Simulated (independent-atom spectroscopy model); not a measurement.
**X-ray reflectivity of Si / Al₂O₃**

Simulated: specular X-ray reflectivity by Parratt recursion with Névot-Croce roughness and Henke factors; no beam divergence or background; θ is the grazing angle of incidence, not 2θ. Photon energy 6930.3 eV; layers from the top.

```
layer  density (g/cm³)  thickness (nm)  roughness of its top (nm)
   Si             2.22            5.16                       0.29
Al₂O₃             3.95       substrate                       0.61
```

(θ (°), log₁₀ R): (0.100, -0.01), (0.150, -0.01), (0.200, -0.02), (0.250, -0.03), (0.300, -0.05), (0.350, -0.74), (0.400, -1.58), (0.450, -2.28), (0.500, -3.11), (0.550, -4.29), (0.600, -3.56), (0.650, -3.20), (0.700, -3.04), (0.750, -2.98), (0.800, -2.96), (0.850, -2.98), (0.900, -3.03), (0.950, -3.10), (1.000, -3.19), (1.050, -3.29), (1.100, -3.41), (1.150, -3.55), (1.200, -3.71), (1.250, -3.90), (1.300, -4.11), (1.350, -4.34), (1.400, -4.59), (1.450, -4.83), (1.500, -4.96), (1.550, -4.95), (1.600, -4.86), (1.650, -4.77), (1.700, -4.70), (1.750, -4.66), (1.800, -4.64), (1.850, -4.64), (1.900, -4.66), (1.950, -4.70), (2.000, -4.76), (2.050, -4.83), (2.100, -4.92), (2.150, -5.02), (2.200, -5.13), (2.250, -5.25), (2.300, -5.37), (2.350, -5.48), (2.400, -5.59), (2.450, -5.66), (2.500, -5.71), (2.550, -5.73)

The reflectivity stays below one half from 0.35° on. Away from its ends the grid shows 2 minima deeper than 0.02 in log₁₀ R, and log₁₀ R is -5.7 at 2.55°.
